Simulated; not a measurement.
A starting guess for GePt:

```yaml
crystal:
  lattice:
    - [3.12015, 0.00000, 0.00000]
    - [0.00000, 3.12015, 0.00000]
    - [0.00000, 0.00000, 3.12015]
  atoms:
    - { symbol: Pt, position: [0.00000, 0.00000, 0.00000] }
    - { symbol: Ge, position: [0.50000, 0.50000, 0.50000] }
```

What pressure does PBEsol in a plane-wave PAW code find here?

3.7 GPa.

Cell and atoms are relaxed under the start's symmetry. What changes?

The volume grows by 2.1 % and the energy changes by -4 meV/atom; space group Pm-3m. Structure at the end of this first relaxation, on a coarse k-mesh:
```yaml
crystal:
  lattice:
    - [3.14212, 0.00000, 0.00000]
    - [0.00000, 3.14212, 0.00000]
    - [0.00000, 0.00000, 3.14212]
  atoms:
    - { symbol: Pt, position: [0.00000, 0.00000, 0.00000] }
    - { symbol: Ge, position: [0.50000, 0.50000, 0.50000] }
```

A made-up cell: these elements were put on the sites of a structure type; neither database checked (COD, Materials Project) lists it. COD files the formula under space group No. 62. Its standing as an ambient phase is unchecked. The PBEsol relaxation kept the symmetry of its start; its stability against distortions is not shown here. No spin polarisation was allowed. Spin–orbit coupling is left out wherever it is not named.

Potentials: the earlier of the program's two PAW sets. The files were generated under PBE; for other functionals the program regenerates the frozen cores, and for LDA and PBEsol the local potential too.
